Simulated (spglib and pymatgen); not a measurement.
An unreduced description of a crystal follows.

```
CELL_PARAMETERS angstrom
      0.77648    -2.24953    -7.90822
     -6.53542     3.18782    -1.54848
      1.92348     2.55096    -2.86649
ATOMIC_POSITIONS crystal
  Ca 0.43655 0.12290 0.38706
  Ca 0.43655 0.62290 0.88706
  Cd 0.79844 0.28957 0.52517
  Cd 0.79844 0.78957 0.02517
  Cd 0.07466 0.95623 0.24895
  Cd 0.07466 0.45623 0.74895
  P  0.67708 0.45623 0.14653
  P  0.19602 0.78957 0.62759
  P  0.19602 0.28957 0.12759
  P  0.67708 0.95623 0.64653
```

Problem. Reduce this cell to its standard setting and name the space group.

Solution. Trigonal, point group -3m, Pearson symbol hP5; the primitive cell holds 5 atoms. Sites, in one of the equivalent choices of origin:

Space group P-3m1 (No. 164); a = 4.292 Å, b = 4.292 Å, c = 7.055 Å, α = 90.00°, β = 90.00°, γ = 120.00°

| atom | site | symmetry | x | y | z |
|---|---|---|---|---|---|
| Ca | 1a | -3m. | 0.0000 | 0.0000 | 0.0000 |
| Cd | 2d | 3m. | 0.6667 | 0.3333 | 0.3619 |
| P | 2d | 3m. | 0.3333 | 0.6667 | 0.2405 |

The structure is the DFT-relaxed one (GGA, GGA+U or r2SCAN) of Materials Project entry mp-9570. By spglib and pymatgen, symprec 0.01 Å.
